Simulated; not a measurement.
Sn:
Space group R-3, hexagonal axes (No. 148); a = b = 11.2885 Å, c = 6.5636 Å, α = β = 90.00°, γ = 120.00°

```csv
atom,site,symmetry,x,y,z
Sn,18f,1,0.0464,0.2689,0.2055
Sn,6c,3.,0.0000,0.0000,0.2789
```
(The calculation used a cell of 8 atoms; values per cell refer to that cell.)

Relaxed with PBEsol.

Q: Which orbitals make up the states near the Fermi level in PBEsol (plane waves, PAW)?

A: Within 0.5 eV of the Fermi level: Sn 5p 78 %, Sn 5s 20 %. Projections are on Löwdin-orthogonalised atomic valence shells; empty p or d shells of many metals are not among them.

Q: Tabulate the density of states.

A: States/eV per cell of 8 atoms, in 0.25 eV bins, energy from the Fermi level.

| E (eV) | total | Sn 5p | Sn 5s | Sn 4d |
|---|---|---|---|---|
| -7.85 | 4.44 | 1.20 | 3.21 | 0.02 |
| -7.60 | 2.99 | 0.90 | 2.07 | 0.01 |
| -7.35 | 1.90 | 0.63 | 1.26 | 0.01 |
| -7.10 | 2.39 | 0.79 | 1.59 | 0.01 |
| -6.85 | 2.19 | 0.75 | 1.43 | 0.01 |
| -6.60 | 1.96 | 0.70 | 1.25 | 0.01 |
| -6.35 | 2.23 | 0.84 | 1.37 | 0.01 |
| -6.10 | 2.84 | 1.17 | 1.66 | 0.01 |
| -5.85 | 1.88 | 0.78 | 1.08 | 0.01 |
| -5.60 | 1.50 | 0.66 | 0.83 | 0.00 |
| -5.35 | 3.04 | 1.41 | 1.61 | 0.01 |
| -5.10 | 4.08 | 1.73 | 2.32 | 0.01 |
| -4.85 | 3.27 | 1.45 | 1.80 | 0.01 |
| -4.60 | 1.87 | 0.83 | 1.03 | 0.01 |
| -4.35 | 0.91 | 0.42 | 0.49 | 0.00 |
| -4.10 | 0.62 | 0.31 | 0.30 | 0.00 |
| -3.85 | 1.41 | 1.16 | 0.24 | 0.00 |
| -3.60 | 2.54 | 2.22 | 0.31 | 0.01 |
| -3.35 | 2.71 | 2.30 | 0.39 | 0.01 |
| -3.10 | 3.32 | 2.92 | 0.38 | 0.01 |
| -2.85 | 4.10 | 3.71 | 0.35 | 0.01 |
| -2.60 | 4.75 | 4.32 | 0.39 | 0.01 |
| -2.35 | 4.47 | 4.06 | 0.37 | 0.01 |
| -2.10 | 5.34 | 4.81 | 0.48 | 0.02 |
| -1.85 | 5.25 | 4.78 | 0.42 | 0.02 |
| -1.60 | 6.39 | 5.85 | 0.47 | 0.02 |
| -1.35 | 6.44 | 5.95 | 0.42 | 0.02 |
| -1.10 | 5.43 | 4.99 | 0.37 | 0.02 |
| -0.85 | 5.48 | 5.07 | 0.34 | 0.02 |
| -0.60 | 4.47 | 4.18 | 0.23 | 0.01 |
| -0.35 | 1.84 | 1.68 | 0.13 | 0.01 |
| -0.10 | 1.06 | 0.87 | 0.17 | 0.00 |
| 0.15 | 2.73 | 1.94 | 0.72 | 0.01 |
| 0.40 | 2.66 | 1.82 | 0.76 | 0.01 |
| 0.65 | 2.94 | 2.02 | 0.83 | 0.01 |
| 0.90 | 4.01 | 2.82 | 1.03 | 0.01 |
| 1.15 | 4.80 | 3.44 | 1.12 | 0.01 |
| 1.40 | 5.23 | 3.81 | 1.11 | 0.01 |
| 1.65 | 5.00 | 3.69 | 1.00 | 0.01 |
| 1.90 | 4.32 | 3.26 | 0.77 | 0.01 |
| 2.15 | 5.15 | 3.99 | 0.77 | 0.01 |
| 2.40 | 5.30 | 4.13 | 0.72 | 0.01 |
| 2.65 | 4.90 | 3.82 | 0.62 | 0.01 |
| 2.90 | 5.36 | 4.15 | 0.66 | 0.01 |
| 3.15 | 5.28 | 4.03 | 0.58 | 0.01 |
| 3.40 | 5.51 | 4.20 | 0.51 | 0.01 |
| 3.65 | 6.32 | 4.78 | 0.48 | 0.01 |
| 3.90 | 5.31 | 4.07 | 0.41 | 0.01 |
| 4.15 | 4.83 | 3.66 | 0.37 | 0.01 |
| 4.40 | 5.10 | 3.77 | 0.36 | 0.01 |
| 4.65 | 4.63 | 3.21 | 0.31 | 0.01 |

The start of the workflow was typed in or built on a structure type; neither database checked (COD, Materials Project) lists it. It is not the phase usual at ambient conditions (space group No. 141). The PBEsol relaxation kept the symmetry of its start; its stability against distortions is not shown here. The volume moved by -18 % from the start of the relaxation. Axis ratios of metals converge slowly with the k-mesh, so a and c are less sure than the volume. Spin–orbit coupling is left out wherever it is not named.

Potentials: the earlier of the program's two PAW sets. The files were generated under PBE; for other functionals the program regenerates the frozen cores, and for LDA and PBEsol the local potential too.
